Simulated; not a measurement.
ZnS:
```
CELL_PARAMETERS angstrom
      1.92321     1.11036     9.44844
     -1.92321     1.11036     9.44844
      0.00000    -2.22073     9.44844
ATOMIC_POSITIONS crystal
  Zn 0.00003 0.00003 0.00003
  Zn 0.77774 0.77774 0.77774
  Zn 0.55546 0.55546 0.55546
  S  0.91670 0.91670 0.91670
  S  0.47215 0.47215 0.47215
  S  0.69457 0.69457 0.69457
```

Relaxed with PBE.

Task: Give the optical modes at the zone centre with their infrared activity from DFPT, DFT-PBE with PAW potentials.

Result: Transverse frequencies, without the LO–TO term; a row sums one degenerate level.

| ω (cm⁻¹) | degeneracy | IR ((D/Å)²/amu) | activity | symmetry |
|---|---|---|---|---|
| 64 | 2 | 0.00 | IR-inactive | E |
| 65 | 2 | 0.00 | IR-inactive | E |
| 164 | 1 | 0.00 | IR-inactive | A1 |
| 166 | 1 | 0.00 | IR-inactive | A1 |
| 258 | 1 | 13.58 | IR | A1 |
| 262 | 2 | 25.31 | IR | E |
| 265 | 2 | 0.02 | IR | E |
| 270 | 2 | 0.11 | IR | E |
| 321 | 1 | 0.00 | IR-inactive | A1 |
| 322 | 1 | 0.00 | IR-inactive | A1 |

Task: How high does the top mode go among those that the LO–TO term moves?

Result: 327 cm⁻¹ for q along x, 327 cm⁻¹ for q along y, 327 cm⁻¹ for q along z.

Space group R3m. The first step of the workflow began from a Materials Project structure, measured or hypothetical; the Crystallography Open Database files this formula in space group No. 160, but the cells were not matched. It is not the phase usual at ambient conditions (space group No. 186, 216). Symmetry was held in the PBE relaxation; of distortions, only those at the zone centre were tested.

Potentials: the later of the program's two PAW sets.
